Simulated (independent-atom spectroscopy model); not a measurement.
Calculated for a thin film: kinematic factor at the mean atomic weight, Rutherford cross section in the laboratory frame with L'Ecuyer screening, area = atoms × cross section. Energy loss, isotope splitting and nuclear resonances are left out, resolution is ideal, and atoms about as light as the ion give no peak. Conditions: 2 MeV ⁴He ions, scattering angle 170°.

**Question.** Which composition gives this spectrum?

```
energy (keV)  relative intensity
        1607                17.4
        1801                33.6
        1841               100.0
```

In this model the signal per atom, relative to the largest, is 0.174 for the peak at 1607, 0.672 for the peak at 1801, 1.00 for the peak at 1841.

A. Eu₃Ge₄Ir₄
B. EuGe₂Ir₂
C. EuGe₂Ir
D. EuGe₇Ir₃

**Answer.** B. Assignments: 1607 Ge, 1801 Eu, 1841 Ir. Intensity over signal per atom gives Ge 17.4/0.174 ≈ 100, Eu 33.6/0.672 ≈ 50, Ir 100.0/1.00 ≈ 100, in the ratio 2 : 1 : 2.
